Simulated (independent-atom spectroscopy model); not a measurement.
**X-ray reflectivity of Al / Ta / MgO**

Simulated: specular X-ray reflectivity by Parratt recursion with Névot-Croce roughness and Henke factors; no beam divergence or background; θ is the grazing angle of incidence, not 2θ. Photon energy 6930.3 eV; layers from the top.

| layer | density (g/cm³) | thickness (nm) | roughness of its top (nm) |
| --- | --- | --- | --- |
| Al | 2.31 | 7.29 | 0.63 |
| Ta | 14.54 | 5.74 | 0.87 |
| MgO | 3.58 | substrate | 0.11 |

| θ (°) | log₁₀ R |
| --- | --- |
| 0.1 | -0.01 |
| 0.15 | -0.02 |
| 0.2 | -0.02 |
| 0.25 | -0.03 |
| 0.3 | -0.05 |
| 0.35 | -0.10 |
| 0.4 | -0.18 |
| 0.45 | -0.30 |
| 0.5 | -0.44 |
| 0.55 | -0.56 |
| 0.6 | -0.67 |
| 0.65 | -0.79 |
| 0.7 | -0.93 |
| 0.75 | -1.12 |
| 0.8 | -1.38 |
| 0.85 | -1.72 |
| 0.9 | -2.18 |
| 0.95 | -2.80 |
| 1 | -3.43 |
| 1.05 | -3.35 |
| 1.1 | -3.20 |
| 1.15 | -3.14 |
| 1.2 | -3.05 |
| 1.25 | -2.92 |
| 1.3 | -2.80 |
| 1.35 | -2.73 |
| 1.4 | -2.73 |
| 1.45 | -2.79 |
| 1.5 | -2.91 |
| 1.55 | -3.08 |
| 1.6 | -3.30 |
| 1.65 | -3.50 |
| 1.7 | -3.61 |
| 1.75 | -3.65 |
| 1.8 | -3.67 |
| 1.85 | -3.73 |
| 1.9 | -3.82 |
| 1.95 | -3.92 |
| 2 | -3.96 |
| 2.05 | -3.93 |

The reflectivity stays below one half from 0.5° on. Away from its ends the grid shows 2 minima deeper than 0.02 in log₁₀ R, and log₁₀ R is -3.9 at 2.05°.
